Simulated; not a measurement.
W2C (CdI2 type, space group P-3m1)

Space group P-3m1 (No. 164); a = 3.0415 Å, b = 3.0415 Å, c = 4.6473 Å, α = 90.00°, β = 90.00°, γ = 120.00°

```json
[
 {"atom": "C", "site": "1a", "symmetry": "-3m.", "x": "0.0000", "y": "0.0000", "z": "0.0000"},
 {"atom": "W", "site": "2d", "symmetry": "3m.", "x": "0.3333", "y": "0.6667", "z": "0.2545"}
]
```

Grid over V/V₀ and (c/a)/(c/a)₀, subscript 0 meaning the relaxed cell; the conventional c axis lies along z; no internal relaxation.

Computed with r2SCAN+rVV10 (plane waves to 500 eV, PAW, scalar-relativistic). k mesh 18×18×10 (Γ-centred), Fermi-Dirac smearing 0.05 eV. E stands for the smeared free energy. Compression counts positive. As the atoms are clamped, bonds stretch with the cell, which overstates energies and stresses. With partly filled bands, the response to shear is sensitive to the k mesh, so small differences along c/a are uncertain. Spin-orbit coupling is left out, though W is heavy. W2C is run without spin polarisation. W2C was placed on the CdI2 prototype, with W on the iodine sites and carbon filling every other layer of octahedral sites. W2C has been reported in this space group, but other arrangements of its carbon atoms are known too. W2C was relaxed with its symmetry unable to fall. The zero of ΔE is the relaxed starting cell.

ΔE (meV/atom), with V/V₀ across and (c/a)/(c/a)₀ down:

```csv
(c/a)/(c/a)₀ \ V/V₀,0.960,0.973,0.987,1.000,1.013,1.027,1.040
0.920,84,68,58,53,54,59,68
0.947,50,35,26,22,23,29,40
0.973,31,17,8,5,7,14,25
1.000,24,10,3,0,2,9,21
1.027,28,14,7,5,7,15,26
1.053,40,27,20,17,20,28,40
1.080,60,46,39,37,40,47,59
```

P (GPa), with V/V₀ across and (c/a)/(c/a)₀ down:

```
(c/a)/(c/a)₀ \ V/V₀  0.960  0.973  0.987  1.000  1.013  1.027  1.040
-------------------  -----  -----  -----  -----  -----  -----  -----
0.920                 18.1   12.4    7.0    2.0   -2.7   -7.1  -11.1
0.947                 17.2   11.5    6.1    1.1   -3.5   -7.9  -11.9
0.973                 16.5   10.8    5.5    0.5   -4.2   -8.5  -12.5
1.000                 16.0   10.3    5.0    0.0   -4.6   -9.0  -13.0
1.027                 15.7   10.0    4.6   -0.3   -4.9   -9.2  -13.3
1.053                 15.5    9.8    4.5   -0.4   -5.1   -9.4  -13.4
1.080                 15.6    9.9    4.6   -0.4   -5.0   -9.3  -13.3
```

What the scan shows:

| Quantity | Result |
|---|---|
| Modulus against c/a change at fixed volume, (3/4V)·∂²E/∂(ln c/a)² (fit, atoms clamped) | 130 GPa, an upper bound as the atoms could relax |
| Lowest place on the grid | V/V₀ = 1.000, (c/a)/(c/a)₀ = 1.000 (0 meV/atom) |
| Highest place on the grid | V/V₀ = 0.960, (c/a)/(c/a)₀ = 0.920 (84 meV/atom) |

The 49 points together took about 17 core-minutes (a rough figure).

(Under strain, the slope of the energy per volume gives the stress and its curvature an elastic modulus.)
